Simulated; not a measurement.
CaS:
```yaml
crystal:
  lattice:
    - [0.00000, 2.84790, 2.84790]
    - [2.84790, 0.00000, 2.84790]
    - [2.84790, 2.84790, 0.00000]
  atoms:
    - { symbol: Ca, position: [0.00000, 0.00000, 0.00000] }
    - { symbol: S, position: [0.50000, 0.50000, 0.50000] }
```

Relaxed with r²SCAN. The unnamed program at the r²SCAN level (PAW) gives a gap of 2.80 eV.

Question: What gap does HSE06 give on the same cell (PAW)?

Answer: 3.41 eV, 0.61 eV more. The hybrid was solved on a coarser mesh and at special points; its gap is the smallest among all of these.

```
k  v1 r²SCAN  c1 r²SCAN  v1 HSE06  c1 HSE06
-  ---------  ---------  --------  --------
Γ       0.00       4.66         ?         ?
X      -0.83       2.80     -0.91      3.41
L      -1.15       5.78         ?         ?
W      -1.55       5.35         ?         ?
K      -1.03       4.16         ?         ?
```

Question: Top valence (v1) and lowest conduction level (c1) in eV from each method's valence maximum (which need not be a listed point): supply the withheld HSE06 values.

Answer: 
- L, v1 HSE06: -1.21
- L, c1 HSE06: 6.18
- W, v1 HSE06: -1.67
- W, c1 HSE06: 6.14
- K, v1 HSE06: -1.11
- K, c1 HSE06: 4.84
- Γ, v1 HSE06: 0.00
- Γ, c1 HSE06: 5.18

Cost on shared cores: the r²SCAN run (SCF on a 8×8×8 mesh, then bands and DOS) around 10 core-seconds (rough), the HSE06 run (SCF on 6×6×6, then a few points) very roughly 60 core-seconds; the tasks are unlike.

Space group Fm-3m (rock salt). The r²SCAN relaxation kept the symmetry of its start; phonons on a q-mesh show no instability.

Potentials: the later of the program's two PAW sets.
